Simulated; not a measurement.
**Question.** AlAs (wurtzite, P6_3mc) is relaxed with the unnamed program at the LDA level (PAW). What lattice parameters of the conventional cell result?

**Answer.** a = 3.971 Å, c = 6.529 Å.

**Question.** Give the free coordinates with the occupied sites.

**Answer.** In one choice of origin and axes:

| atom | site | symmetry | x | y | z |
|---|---|---|---|---|---|
| Al | 2b | 3m. | 0.3333 | 0.6667 | 0.0008 |
| As | 2b | 3m. | 0.3333 | 0.6667 | 0.3752 |

**Question.** Is it a metal or does it have a gap at this level?

**Answer.** A gap of 1.61 eV, indirect.

The workflow started from a Materials Project entry (that database holds measured and hypothetical structures alike); the Crystallography Open Database copy checked does not list it. It is not the phase usual at ambient conditions (space group No. 216). The LDA relaxation kept the symmetry of its start; of distortions, only those at the zone centre were tested. Scalar-relativistic: spin–orbit coupling is off unless named, which matters more the heavier the elements.

Potentials: the later of the program's two PAW sets.
